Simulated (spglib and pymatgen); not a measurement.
```
HfCo
1.0
    3.16315     0.00000     0.00000
    0.00000     3.16315     0.00000
    0.00000     0.00000     3.16315
Hf Co
1 1
Direct
  0.00000   0.00000   0.00000
  0.50000   0.50000   0.50000
```

Q: Compute the reciprocal basis b1, b2, b3 (a_i·b_j = 2π δ_ij).

A: rows in 1/Å:
```
1.9864  0.0000  0.0000
0.0000  1.9864  0.0000
0.0000  0.0000  1.9864
```

Zone volume 7.838 Å⁻³.

Q: Reduce the Γ-centred 14×14×14 Monkhorst–Pack mesh by symmetry and time reversal: how many points are left?

A: 120 of 2744.

The structure is the DFT-relaxed one (GGA, GGA+U or r2SCAN) of Materials Project entry mp-2027. (spglib and pymatgen; tolerance 0.01 Å.)
